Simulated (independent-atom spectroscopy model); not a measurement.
# Angle-resolved photoemission from 0.68 nm C on MgO

Simulated: angle-resolved photoelectron peak ratio of a uniform film on a substrate, with effective attenuation lengths from TPP-2M inelastic mean free paths (nominal band gaps) corrected for elastic scattering by the single-scattering albedo, Dirac-Hartree-Slater cross sections, magic-angle geometry in the dipole approximation. Angles are from the surface normal. Film C (2.05 g/cm³) on MgO (3.58 g/cm³), photon energy 1253.6 eV, peaks C 1s (film) and O 1s (substrate).

Attenuation lengths: 2.41 nm for the film peak in the film, 1.89 nm for the substrate peak in the film and 1.59 nm in the substrate.

The ratio is R = R∞·[1 − exp(−d/(L_f cos θ))]/exp(−d/(L_s cos θ)), with L_f and L_s the first two lengths and R∞ = 1.014 the ratio of the bulk signals, which holds the third.

```
emission angle (°)  film/substrate ratio
                 0                 0.357
                10                 0.364
                20                 0.386
                30                 0.427
                40                 0.500
                45                 0.555
                50                 0.631
                55                 0.738
```
